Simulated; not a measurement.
## BeRh: computed property card

BeRh:
```cif
data_BeRh
_chemical_formula_sum 'Be1 Rh1'
_space_group_name_H-M_alt 'P 1'
_space_group_IT_number 1
_cell_length_a 2.75267
_cell_length_b 2.75267
_cell_length_c 2.75267
_cell_angle_alpha 90.000
_cell_angle_beta 90.000
_cell_angle_gamma 90.000
loop_
_space_group_symop_operation_xyz
  'x, y, z'
loop_
_atom_site_label
_atom_site_type_symbol
_atom_site_fract_x
_atom_site_fract_y
_atom_site_fract_z
_atom_site_occupancy
Be1 Be 0.50000 0.50000 0.50000 1
Rh1 Rh 0.00000 0.00000 0.00000 1
```

Space group Pm-3m (No. 221), CsCl type; conventional cell a = b = c = 2.753 Å, α = β = γ = 90.00°.

Method: the unnamed program at the PBEsol level (PAW). The cell and atoms are relaxed at this level. Other levels are named where they apply.

Cell and energy:

```json
{
 "volume_per_atom": "10.43 Å³",
 "density": "8.91 g/cm³",
 "Formation energy from the elements (no fitted shifts)": "-615 meV/atom"
}
```

Electronic structure:

```json
{
  "electronic_character": "metallic (no gap)",
  "Density of states at the Fermi level": "0.67 states/eV per atom (mean over ±0.08 eV)",
  "Gap with spin–orbit coupling": "none (metallic)"
}
```

Mechanics:

```json
{
 "Bulk modulus (Birch–Murnaghan fit)": "228 GPa",
 "Pressure derivative B′": "4.5",
 "Elastic constants (relaxed ions, GPa)": "C11 = 409, C12 = 138, C44 = 106",
 "mechanical_stability": "stable (all eigenvalues of C positive)",
 "hill_bulk_and_shear_moduli": "229 and 117 GPa",
 "Young's modulus": "300 GPa",
 "Poisson's ratio": "0.28",
 "debye_temperature_from_the_elastic_constants": "550 K"
}
```

Phonons:

```json
{
  "highest_zone_centre_frequency": "437 cm⁻¹",
  "zone_centre_stability": "no imaginary mode at Γ"
}
```

The cell is a constructed one: a structure type filled with these elements; the Crystallography Open Database copy checked does not list it. Its standing as an ambient phase is unchecked. The cell was relaxed with PBEsol under the symmetry of its start. No spin polarisation was allowed. As this level gives no gap, shear constants depend on the k-mesh and smearing (Fermi–Dirac, 0.1 eV here). As this level gives no gap, phonon frequencies hold no LO–TO term and depend on the k-mesh and smearing (Fermi–Dirac, 0.1 eV here). The references are the lowest solids computed at this level, not always the standard phases. Scalar-relativistic: spin–orbit coupling is off unless named, which matters more the heavier the elements.

Potentials: the earlier of the program's two PAW sets. The files were generated under PBE; for other functionals the program regenerates the frozen cores, and for LDA and PBEsol the local potential too.
